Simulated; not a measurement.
This input for CmPd3 (AuCu3-type structure) was spoiled on purpose:

```yaml
crystal:
  lattice:
    - [4.158398733, 0.0, 0.0]
    - [0.0, 4.158398733, 0.0]
    - [0.0, 0.0, 4.158398733]
  atoms:
    - { symbol: Cm, position: [0.0, 0.0, 0.0], spin: 7.0, spin_axis: [0.0, 0.0, 1.0] }
    - { symbol: Pd, position: [0.0, 0.5, 0.5] }
    - { symbol: Pd, position: [0.5, 0.5, 0.0] }
    - { symbol: Pd, position: [0.5, 0.0, 0.5] }
basis:
  ecutwfc: 420
  ecutrho_ratio: 4
kpoints:
  mp_grid: { grid: [8, 8, 8] }
hamiltonian:
  xc: pbe
scf:
  occupations: { method: gaussian, width: 0.05 }
  max_iter: 75
output:
  forces: true
  stress: true
magnetization:
  noncollinear: true
  spin_orbit: true
total_charge: 0.5
```

Launched as:
```sh
dft run input.yaml --threads 4 --pin off --max-ram 8192MiB --backend cpu --events-out ev --progress --plain --runs-dir out
```

Q: What is wrong with it?

A: A charge that the system can't hold. Against the sound input: total_charge: 0.5 (the cap on iterations is only a precaution).

What the program printed:

```
Warning: output.stress: scf.convergence.dr2_threshold = 1e-7 eV (the SCF's general default) is looser than the 4e-10 eV advised for a printed stress (1e-10 eV for each atom of the cell: 4). What an SCF threshold leaves in a stress goes as its square root, and in the free energy as the threshold itself, and one threshold admits the most on a small cell: of the crystals measured, under no hybrid fun
```

SCF trace (energy estimate counted from the last row):
| iteration | ΔE (eV) | density residual (eV) | M (μB) |
| --- | --- | --- | --- |
| 1 | -36.857 | 6.78e2 | 1.02e0 |
| 2 | -16.611 | 3.08e2 | 2.21e0 |
| 3 | 0.467 | 1.07e1 | 4.84e0 |
| 4 | 2.618 | 1.36e0 | 5.54e0 |
| 5 | 2.701 | 4.41e-1 | 5.95e0 |
| 6 | 1.868 | 2.69e-1 | 6.11e0 |
| 7 | 0.962 | 4.45e-2 | 6.33e0 |
| 8 | -0.012 | 6.67e-1 | 6.39e0 |
| 9 | 3.8e-03 | 1.18e-3 | 6.59e0 |
| 10 | 8.5e-05 | 7.15e-4 | 6.59e0 |
| 11 | -9.0e-05 | 6.74e-4 | 6.60e0 |
| 12 | -3.0e-06 | 4.07e-5 | 6.60e0 |
| 13 | 1.0e-06 | 3.20e-6 | 6.60e0 |
| 14 | 0.000 | 2.03e-6 | 6.60e0 |
| 15 | 0.000 | 5.77e-7 | 6.60e0 |
| 16 | 0.000 | 2.31e-8 | 6.60e0 |

```
SCF 1 converged in 16 iterations: F = -37243.728139 eV  dr2 = 2.31e-8
SCF converged after 16 iterations
Magnetization: |M| = 6.6000 μB,  M = ( 0.0000,  0.0000, +6.6000) μB
Absolute magnetization: 6.6420 μB (∫|m|, with the PAW one-centre terms)
  site 0: m = (+0.0000, +0.0000, +6.3115) μB, |m| = 6.3115 μB  (R = 1.21 Å)
  site 1: m = (+0.0000,  0.0000, +0.0171) μB, |m| = 0.0171 μB  (R = 1.21 Å)
  site 2: m = (+0.0000, +0.0000, +0.0156) μB, |m| = 0.0156 μB  (R = 1.21 Å)
  site 3: m = ( 0.0000, +0.0000, +0.0171) μB, |m| = 0.0171 μB  (R = 1.21 Å)
Free energy (F): -37243.728139 eV
E sigma→0 (E₀):  -37243.725688 eV
Entropy (-TS):   -0.004901 eV (-1.225 meV/atom)
Fermi energy:    18.170547 eV
--- Forces (eV/Å), atoms counted from 1 ---
  atom   1  Cm     0.00000000     0.00000000     0.00000000
  atom   2  Pd     0.00000000     0.00000000     0.00000000
  atom   3  Pd     0.00000000     0.00000000     0.00000000
  atom   4  Pd     0.00000000     0.00000000     0.00000000
--- Stress (GPa, compression-positive) ---
        1.632800       0.000000       0.000000
        0.000000       1.632800       0.000000
        0.000000       0.000000       1.765259
  P = ⅓ Tr σ = 1.6770 GPa (16.770 kbar)
```

The run converged all the same, so nothing but a comparison shows the fault. The net charge is balanced by a uniform background. It ran for 79 s on 4 threads of Arm Neoverse V1, with other jobs on the host, peak memory 1.3 GiB. The run before the change (PBE with spin–orbit coupling, 420 eV, 8×8×8 mesh) gave:

| run | P (GPa) | gap on the mesh (eV) | cell moment (μB) | largest force component (eV/Å) |
| --- | --- | --- | --- | --- |
| sound | 0.0 | metal | 6.65 | 0.000 |
| spoiled | 1.7 | metal | 6.60 | 0.000 |

The two runs also differ in their start: the sound one had the moments 6.37, 0.00, 0.00, 0.00 μB typed, and went on from the state of an earlier run.

The start was a prototype's sites filled with these elements; the Crystallography Open Database holds the compound in this structure.

Of that run: Without a U the 5f levels of Cm lie too near the Fermi level, so their share of the states there, and what hangs on it, is overstated. Only parallel moments were tried, so the real magnetic order may be another.

The open shells may stand above their lowest state.

On the Cm 5f shell the spin moment is 6.41 μB and the orbital moment 0.19 μB, parallel to it, 6.60 μB net (projected on atomic orbitals, along the moments' axis).
